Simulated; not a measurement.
A generated cell, not matched to a known phase here, of CaMg2: I4/mmm (No. 139), tI6; a = 3.703 Å, b = 3.703 Å, c = 12.309 Å, α = 90.00°, β = 90.00°, γ = 90.00°; Mg 4e (0.000, 0.000, 0.184); Ca 2b (0.000, 0.000, 0.500). Method: r2SCAN (plane waves to 500 eV, PAW, scalar-relativistic). Element references, the lowest calculated here: Mg (P6₃/mmc), Ca (Fm-3m).

Total energies (eV/atom, σ → 0; comparable only within this code, potentials and settings):

```csv
phase,E (eV/atom)
CaMg2 (I4/mmm),-1891.552
Mg (P6₃/mmc),-1926.407
Ca (Fm-3m),-1821.674
```

What is the formation energy of this I4/mmm form of CaMg2 from the elements?

E_f = -1891.552 − [1 × (-1821.674) + 2 × (-1926.407)] / 3 = -0.06 eV/atom (-0.2 eV per formula unit).

A lower structure of this composition may exist. Known forms of CaMg2 include space group No. 194.

Static energies, no anion corrections, no zero-point energy. Values are rounded to 0.01 eV/atom. Not shown to be the ambient phase of their composition (a lower form may be missing, and a cell relaxed within its start's symmetry can be a saddle point): CaMg2 (I4/mmm). The compounds carry no spin polarisation.
